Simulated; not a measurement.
TiPbO3:
```yaml
crystal:
  lattice:
    - [3.84271, 0.00000, 0.00000]
    - [0.00000, 3.84271, 0.00000]
    - [0.00000, 0.00000, 4.48549]
  atoms:
    - { symbol: Ti, position: [0.50000, 0.50000, 0.59188] }
    - { symbol: Pb, position: [0.00000, 0.00000, 0.14038] }
    - { symbol: O, position: [0.00000, 0.50000, 0.48894] }
    - { symbol: O, position: [0.50000, 0.00000, 0.48894] }
    - { symbol: O, position: [0.50000, 0.50000, 0.98006] }
```

Relaxed with r²SCAN.

**Question.** Give the Bader charges and basin volumes of the independent atoms, r²SCAN in a plane-wave PAW code.

**Answer.** 

```json
[
 {"atom": "Ti1", "Bader charge (e)": "+2.28", "Bader volume (Å³)": "7.4"},
 {"atom": "Pb2", "Bader charge (e)": "+1.43", "Bader volume (Å³)": "19.9"},
 {"atom": "O3", "Bader charge (e)": "-1.27", "Bader volume (Å³)": "12.7"},
 {"atom": "O5", "Bader charge (e)": "-1.17", "Bader volume (Å³)": "13.6"}
]
```

Space group P4mm. Its axis ratio c/a = 1.17 departs by over 6 % from that of the usual cell of this phase: another minimum, or an error of the functional. The cell was relaxed with r²SCAN under the symmetry of its start; whether a distortion lowers the energy is not shown. The run is not spin-polarised. Scalar-relativistic: spin–orbit coupling is off unless named, which matters more the heavier the elements.

Potentials: the earlier of the program's two PAW sets.
